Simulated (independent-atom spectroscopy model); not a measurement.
**X-ray reflectivity of Fe / B₄C / TiN / Si**

Model calculation of the specular X-ray reflectivity by Parratt recursion with Névot-Croce roughness and Henke factors; no beam divergence or background; θ is the grazing angle of incidence, not 2θ. Photon energy 6930.3 eV; layers from the top.

| layer | density (g/cm³) | thickness (nm) | roughness of its top (nm) |
| --- | --- | --- | --- |
| Fe | 7.45 | 2.46 | 0.55 |
| B₄C | 2.24 | 1.85 | 0.62 |
| TiN | 5.19 | 39.6 | 0.44 |
| Si | 2.33 | substrate | 0.85 |

(θ (°), log₁₀ R): (0.080, -0.01), (0.110, -0.01), (0.140, -0.01), (0.170, -0.02), (0.200, -0.02), (0.230, -0.03), (0.260, -0.03), (0.290, -0.05), (0.320, -0.07), (0.350, -0.15), (0.380, -0.50), (0.410, -0.83), (0.440, -1.54), (0.470, -1.34), (0.500, -2.08), (0.530, -1.80), (0.560, -1.85), (0.590, -2.49), (0.620, -1.92), (0.650, -1.99), (0.680, -2.42), (0.710, -2.04), (0.740, -1.98), (0.770, -2.29), (0.800, -2.22), (0.830, -2.03), (0.860, -2.17), (0.890, -2.37), (0.920, -2.20), (0.950, -2.16), (0.980, -2.36), (1.010, -2.43), (1.040, -2.31), (1.070, -2.35), (1.100, -2.54), (1.130, -2.56), (1.160, -2.48), (1.190, -2.57), (1.220, -2.75), (1.250, -2.75), (1.280, -2.71), (1.310, -2.83), (1.340, -3.01), (1.370, -3.00), (1.400, -2.99), (1.430, -3.14), (1.460, -3.33), (1.490, -3.32), (1.520, -3.33), (1.550, -3.52), (1.580, -3.73), (1.610, -3.73), (1.640, -3.77), (1.670, -4.01), (1.700, -4.28), (1.730, -4.29), (1.760, -4.36), (1.790, -4.72), (1.820, -5.21), (1.850, -5.19)

The reflectivity stays below one half from 0.38° on. Away from its ends the grid shows 9 minima deeper than 0.02 in log₁₀ R, and log₁₀ R is -5.2 at 1.85°. Above the critical angle this step would barely resolve the fastest fringes.
